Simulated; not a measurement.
Task: Write an input for a single-point calculation of PaCu with PBE+U (U_eff = 3 eV on Pa 5f) (scalar-relativistic), a cutoff of 420 eV (density cutoff 4 times that), a Γ-centred 6×6×6 mesh and Gaussian smearing of 0.05 eV, with collinear spin, starting moments 1.15, 0.00 μB on the atoms in order. Forces, stress and eigenvalues are wanted, and also Löwdin populations, the open shells' occupation matrices. No search for lower electronic states. The structure:
```
Pa Cu
1.0
     3.5449467615    0.0000000000    0.0000000000
     0.0000000000    3.5449467615    0.0000000000
     0.0000000000    0.0000000000    3.5449467615
Pa Cu
1 1
Direct
  0.0000000000 0.0000000000 0.0000000000
  0.5000000000 0.5000000000 0.5000000000
```

Result: 
```yaml
crystal:
  lattice:
    - [3.5449467615, 0.0, 0.0]
    - [0.0, 3.5449467615, 0.0]
    - [0.0, 0.0, 3.5449467615]
  atoms:
    - { symbol: Pa, position: [0.0, 0.0, 0.0], spin: 1.15 }
    - { symbol: Cu, position: [0.5, 0.5, 0.5] }
basis:
  ecutwfc: 420
  ecutrho_ratio: 4
kpoints:
  mp_grid: { grid: [6, 6, 6] }
hamiltonian:
  xc: pbe
  hubbard: { sites: [{ species: Pa, l: f, u_eff: 3.0 }] }
scf:
  occupations: { method: gaussian, width: 0.05 }
  lower_state_search: "off"
output:
  forces: true
  stress: true
  eigenvalues: true
  populations: true
  hubbard: { sites: [{ species: Pa, l: f }] }
magnetization:
  spin_polarized: true
```

Run as written, it has 32 valence electrons, 895 plane waves at Γ, 48 symmetry operations and 20 irreducible k-points; it took 26 SCF iterations in all. 

The structure was built from a prototype; whether the compound forms in it isn't claimed.

The PBE+U single point behind this (2 atoms in its input) took 9.4 s of wall time on 2 threads (processor not recorded). The program was a development build.
